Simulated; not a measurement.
## MnF$_{2}$ in the program, settings compared

Launch command:

```bash
dft run input.yaml --threads 1 --pin off --max-ram 2560MiB --backend cpu --events-out ev --progress --plain --runs-dir out
```

The input file (plane waves):

```yaml
crystal:
  lattice:
    - [5.00036403, 0.0, 0.0]
    - [0.0, 5.00036403, 0.0]
    - [0.0, 0.0, 3.28699768]
  atoms:
    - { symbol: Mn, position: [0.0, 0.0, 0.0], spin: 4.3 }
    - { symbol: Mn, position: [0.5, 0.5, 0.5], spin: -4.3 }
    - { symbol: F, position: [0.304, 0.304, 0.0] }
    - { symbol: F, position: [0.696, 0.696, 0.0] }
    - { symbol: F, position: [0.804, 0.196, 0.5] }
    - { symbol: F, position: [0.196, 0.804, 0.5] }
kpoints:
  mp_grid: { grid: [4, 4, 6], shift: [0, 0, 0] }
magnetization:
  spin_polarized: true
scf:
  occupations: { method: fermi_dirac, width: 0.0317 }
hamiltonian:
  pseudopotentials: { kind: paw }
  xc: r2scan
basis:
  ecutwfc: 500
output:
  forces: true
  stress: true
  eigenvalues: true
  write_density: true
  write_potential: true
  elf: true
  volumetric_format: npy
relax:
  max_steps: 40
  cell: {}
```

Origin of the cell: a known structure type with other elements, at an estimated volume, so it need not be a known compound.

Output of this run (shortened):

```
Pseudopotentials: kind: paw
Pseudopotential: Mn, paw, valence charge 15, recommended cutoff 500 eV (meta_gga), Mn.paw
Pseudopotential: F, paw, valence charge 7, recommended cutoff 500 eV (meta_gga), F.paw
Functional definition: r2SCAN
  exchange = r2scan_x(k0 = k0, k1 = k1, a1 = a1)
  correlation = r2scan_c
Crystal: 6 atoms, lattice volume = 82.187 Å³
Basis set: ecut = 500 eV, 2063 PW (Γ), exchange–correlation on 160×160×96 points (64 copies of the dense FFT grid, shifted against one another)
Bands: 40, of which v1, the nominal top of the filled ones, is band 29 counted from 1 (28 counted from 0)
Symmetry: 8 space group operations
Space group: Cmmm (ITA 65), of the structure as read, at distance tolerance 4.3e-5 Å
[… 10 lines left out …]
Starting moments: Σ|m| = 8.6 μB on 2 of 6 sites
Starting magnetic order: altermagnet, d-wave, planar spin-momentum locking; spin-degenerate planes through Γ normal to [0 1 0], [1 0 0] of the run's lattice
Functional: x = r2scan, c = r2scan; τ floored in thin density (d = 2e-4 eV/Å³)
SCF iter   1: F=—  HF=-11063.537492 eV  Δρ=1.51e-1  dr2=6.14e1  dr2_τ=1.40e-1  dr2_m=1.24e0  M=0.000 μB ∫|m|=8.720 μB  defer=2
SCF iter   2: F=—  HF=-11054.054886 eV  Δρ=6.02e-2  dr2=7.06e0  dr2_τ=1.69e-1  dr2_m=1.31e0  M=0.000 μB ∫|m|=9.498 μB  defer=178  κ⁻¹=1.0e0(r=1)
SCF iter   3: F=—  HF=-11052.793593 eV  Δρ=3.07e-2  dr2=1.68e0  dr2_τ=2.45e-2  dr2_m=4.11e-1  M=0.000 μB ∫|m|=9.620 μB  defer=274  κ⁻¹=2.2e-2(r=2)
SCF iter   4: F=—  HF=-11052.620541 eV  Δρ=1.19e-2  dr2=2.80e-1  dr2_τ=5.21e-3  dr2_m=1.56e-2  M=0.000 μB ∫|m|=9.688 μB  defer=260  κ⁻¹=4.0e-3(r=3)
SCF iter   5: F=—  HF=-11052.673957 eV  Δρ=6.44e-3  dr2=7.87e-2  dr2_τ=1.53e-3  dr2_m=2.07e-3  M=0.000 μB ∫|m|=9.715 μB  defer=254
[… 6 lines left out …]
SCF iter  12: F=—  HF=-11052.715983 eV  Δρ=2.65e-5  dr2=1.09e-6  dr2_τ=4.55e-8  dr2_m=1.41e-7  M=0.000 μB ∫|m|=9.726 μB  defer=254  κ⁻¹=5.5e-6(r=7)
SCF iter  13: F=—  HF=-11052.715986 eV  Δρ=1.73e-5  dr2=4.81e-7  dr2_τ=1.16e-8  dr2_m=4.08e-8  M=0.000 μB ∫|m|=9.726 μB  defer=254  κ⁻¹=7.9e-7(r=8)
SCF iter  14: F=—  HF=-11052.715985 eV  Δρ=8.80e-6  dr2=1.32e-7  dr2_τ=4.04e-9  dr2_m=7.15e-9  M=0.000 μB ∫|m|=9.726 μB  defer=254  κ⁻¹=2.9e-7(r=8)
SCF iter  15: F=—  HF=-11052.715984 eV  Δρ=4.19e-6  dr2=8.37e-9  dr2_τ=3.59e-10  dr2_m=1.03e-8  M=0.000 μB ∫|m|=9.726 μB  defer=254  κ⁻¹=3.9e-7(r=8)
SCF iter  16: F=-11052.715984 eV  HF=-11052.715984 eV  Δρ=9.05e-7  dr2=9.70e-10  dr2_τ=2.66e-11  dr2_m=2.48e-10  M=0.000 μB ∫|m|=9.726 μB
relax step   1: F+E_penalty+E_count = -11052.715984 eV  Δ(F+E_penalty+E_count) = +0.000e0 eV  max|allowed force component| = 1.938e-2 eV/Å  Δτ_max = 0.0000 Å  P = -4.254 GPa  Ω = 82.187 Å³  ( […]
relax step   2: F+E_penalty+E_count = -11052.770455 eV  Δ(F+E_penalty+E_count) = -5.447e-2 eV  max|allowed force component| = 3.644e-2 eV/Å  Δτ_max = 0.0072 Å  P = -1.744 GPa  Ω = 79.694 Å³ […]
relax step   3: F+E_penalty+E_count = -11052.783932 eV  Δ(F+E_penalty+E_count) = -1.348e-2 eV  max|allowed force component| = 3.007e-2 eV/Å  Δτ_max = 0.0036 Å  P = +0.270 GPa  Ω = 77.876 Å³ […]
relax step   4: F+E_penalty+E_count = -11052.784460 eV  Δ(F+E_penalty+E_count) = -5.276e-4 eV  max|allowed force component| = 8.102e-3 eV/Å  Δτ_max = 0.0031 Å  P = +0.062 GPa  Ω = 77.980 Å³ […]
relax step   5: F+E_penalty+E_count = -11052.784461 eV  Δ(F+E_penalty+E_count) = -9.101e-7 eV  max|allowed force component| = 3.689e-4 eV/Å  Δτ_max = 0.0014 Å  P = -0.001 GPa  Ω = 78.016 Å³ […]
relax step   6: F+E_penalty+E_count = -11052.779545 eV  Δ(F+E_penalty+E_count) = +4.916e-3 eV  max|allowed force component| = 3.687e-4 eV/Å  Δτ_max = 0.0000 Å  P = +0.019 GPa  Ω = 78.016 Å³  stress off target by 1.96e-2 GPa […]
SCF 6 converged in 10 iterations: F = -11052.779545 eV  dr2 = 1.48e-11
basis re-selected at this cell: Δ(F+E_penalty+E_count) = +4.916e-3 eV, ΔP = +0.020 GPa vs the last step (what re-selecting the basis moved, of the pressure what is left beyond the Pulay corre […]
SCF converged after 10 iterations
Stability not checked: this state was not tested for a lower state beside it, because the mixer in use, unlike msr1, does not test its closes by its own steps (another_mixer; see scf.mixing.algorithm and scf.lower_state_search)
Magnetization: 0.0000 μB (29.0000 up, 29.0000 down)
Absolute magnetization: 9.6910 μB (∫|ρ↑−ρ↓|, with the PAW one-centre terms)
Spin contamination: 4.9614 ħ² per cell (⟨S²⟩ above its minimum at these occupations)
Per-site moments (μB) at R_I (Å): [(4.215688, 0.862699), (-4.215688, 0.862699), (-0.028303, 0.862699), (-0.028303, 0.862699), (0.028303, 0.862699), (0.028303, 0.862699)]
Free energy (F): -11052.779545 eV
Harris-Foulkes:  -11052.779545 eV  (|F-HF|=2.55e-11)
Internal energy: -11052.779545 eV  (E = F + TS)
E sigma→0 (E₀):  -11052.779545 eV
Fermi energy:    7.754353 eV
--- Per-component energies (eV) ---
  E_band       = -876.470706
  E_kinetic    = 1429.216199
  E_local      = -7225.228169  (includes V_loc(G=0)·N_el)
  E_nonlocal   = 811.556368
  E_hartree    = 2885.372207
  E_xc         = -528.636684
  E_vxc        = -776.072054  (∫ρ·V_xc dr)
  E_paw        = -3455.663069  (= ΣΔE_a)
  E_vpaw       = -942.360988  (= ΣTr[D̂ρ^β])
  E_aug_tail   = 0.004244  (compensation charges beyond the density's cutoff)
  E_vtau       = 55.669384  (kinetic-family band-sum trace: ∫τ·v_τ [+ j·A + Jᵃ·Aᵃ] dr)
  E_ewald      = -4968.708990
  E_core_change = -0.691652  (= ΣΔE_core)
  E_smearing   = -0.000000  (= −TS)
  Σ components = -11052.779545   (vs F -11052.779545, Δ=0.00e0)
--- Forces (eV/Å), atoms counted from 1 ---
  atom   1  Mn     0.000000    -0.000000     0.000000
  atom   2  Mn     0.000000     0.000000     0.000000
  atom   3  F     -0.000369    -0.000369     0.000000
  atom   4  F      0.000369     0.000369     0.000000
  atom   5  F     -0.000369     0.000369     0.000000
  atom   6  F      0.000369    -0.000369     0.000000
  max |Σ_I F_I| component: 8.67e-19 eV/Å
--- Stress (GPa, compression-positive) ---
        0.019138      -0.000000       0.000000
       -0.000000       0.019138       0.000000
        0.000000       0.000000       0.019561
  P = ⅓ Tr σ = 0.0193 GPa (0.193 kbar)
--- Relaxed structure (5 steps of the walk, 5 accepted, 1 SCFs on fresh bases) ---
  F+E_penalty+E_count = -11052.779545 eV   max|allowed force component| = 3.687e-4 eV/Å   (the final SCF, on the basis selected at the relaxed cell)
  cell:  # Å, volume = 78.0159 Å³
    - [4.866727, -8.812e-10, 0.0]
    - [-8.812e-10, 4.866727, 0.0]
    - [0.0, 0.0, 3.293889]
  atoms:
    - { symbol: Mn, position: [0.0, 0.0, 0.0] }
    - { symbol: Mn, position: [0.5, 0.5, 0.500000] }
    - { symbol: F, position: [0.303867, 0.303867, 0.0] }
    - { symbol: F, position: [0.696133, 0.696133, 0.0] }
    - { symbol: F, position: [0.803867, 0.196133, 0.500000] }
    - { symbol: F, position: [0.196133, 0.803867, 0.500000] }
```

The same input was run again with these changes:

1. `kpoints.mp_grid.shift` [0, 0, 0] → [0.5, 0.5, 0.5]; `scf.occupations.width` 0.0317 → default; `scf.occupations.method` fermi_dirac → tetrahedron_uncorrected
2. `kpoints.mp_grid.grid` [4, 4, 6] → [6, 6, 9]
3. `hamiltonian.pseudopotentials` { kind: paw } → { kind: paw, source: jth }; `basis.xc_grid` default → 3
4. `hamiltonian.dispersion` default → d4

```
 run        end  SCF iterations  volume (Å³/atom)  max force component (eV/Å)  moment (μB)  ΔE(σ→0) (meV/atom)
base  converged              55             13.00                       0.000         0.00                   0
   1  converged              54             13.00                       0.000         0.00                0.00
   2  converged              55             13.00                       0.000         0.00                0.00
   3  converged              93             13.05                       0.000         0.00                   –
   4  converged              57             12.91                       0.000         0.00                   –
```

Energies are compared only where functional, datasets, charge and starting cell are the same.

Caveats of the base run: one start, so the magnetic state may not be the lowest; the relaxation held the start's symmetry, so the end may be a saddle point.

Run 1: forces and stress under tetrahedra may miss the slope of the energy.
Run 3: the cutoff lies below the datasets' advice.

The base run took 79 s of wall time on 1 CPU thread(s) of a shared host, from the program's own first density.
